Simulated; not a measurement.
# Se: forces and stress

The cell: Se in a generated model structure, space group P-1, 2 atoms, 54.74 Å³ an atom.

```
Se
1.0
     4.52542    0.07731   -0.03344
    -2.19576    3.79050   -0.01168
    -0.04553   -0.04464    6.32029
Se
2
Cartesian
  3.0218 0.0976 1.5042
  3.1256 2.7346 1.5029
```

Calculated by all-electron LAPW (development build of 0.2): r2SCAN, scalar-relativistic, point nuclei, basis target 0.25 meV an atom. Sampling: 2×2×1 (shift 0.5, 0.5, 0.0) k-points, Fermi–Dirac smearing of 0.15 eV. No spin polarisation. Zone sampling is far from converged. Atoms are numbered as listed.

What forces and stress does this run give?


Forces (eV/Å): Se1 (-1.125, 0.408, -0.103); Se2 (1.125, -0.408, 0.103).

Stress tensor (GPa, compression positive), pressure 1.25 GPa:
```
 5.10 -2.80  0.00
-2.80 -2.41  0.01
 0.00  0.01  1.05
```

Run time: the r2SCAN single point behind this (2 atoms in its input) took 11 s (wall time) on one thread (processor not recorded). Command: `dft run in.yaml --backend cpu --pin off --plain --threads 1 --events-out e.ndjson --runs-dir o`. The host was shared, so the time is rough.
